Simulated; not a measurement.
SnS:
```cif
data_S4Sn4
_chemical_formula_sum 'Sn4 S4'
_space_group_name_H-M_alt 'Pnma'
_space_group_IT_number 62
_space_group_name_Hall '-P 2ac 2n'
_cell_length_a 10.98687
_cell_length_b 3.95322
_cell_length_c 4.18703
_cell_angle_alpha 90.000
_cell_angle_beta 90.000
_cell_angle_gamma 90.000
loop_
_atom_site_label
_atom_site_type_symbol
_atom_site_symmetry_multiplicity
_atom_site_Wyckoff_symbol
_atom_site_fract_x
_atom_site_fract_y
_atom_site_fract_z
_atom_site_occupancy
Sn1 Sn 4 c 0.11795 0.25000 0.10976 1
S1 S 4 c 0.35389 0.25000 0.02630 1
```

Relaxed at zero pressure with DFT-LDA with PAW potentials.

**Question.** The volume is lowered by 3 % and shape and atoms relax at that volume. What pressure results, and how do the axes share the change?

**Answer.** 1.5 GPa; a -0.9 %, b -0.4 %, c -1.7 %; the energy rises by 3 meV/atom.

**Question.** The gap sampled on the k-mesh is 0.54 eV before. And after?

**Answer.** 0.34 eV.

**Question.** Give the new structure.

**Answer.** 
Space group Pnma (No. 62); a = 10.886 Å, b = 3.937 Å, c = 4.116 Å, α = β = γ = 90.00°

```json
[
 {"atom": "Sn", "site": "4c", "symmetry": ".m.", "x": "0.1173", "y": "0.2500", "z": "0.1001"},
 {"atom": "S", "site": "4c", "symmetry": ".m.", "x": "0.3549", "y": "0.2500", "z": "0.0259"}
]
```

The phase is kept; no other phase was compared at this pressure.

The cell was relaxed with LDA under the symmetry of its start. A crystal of weakly bound layers computed without a dispersion correction: the cell and the soft elastic constants depend strongly on that. Spin–orbit coupling is left out wherever it is not named.

Potentials: the later of the program's two PAW sets.
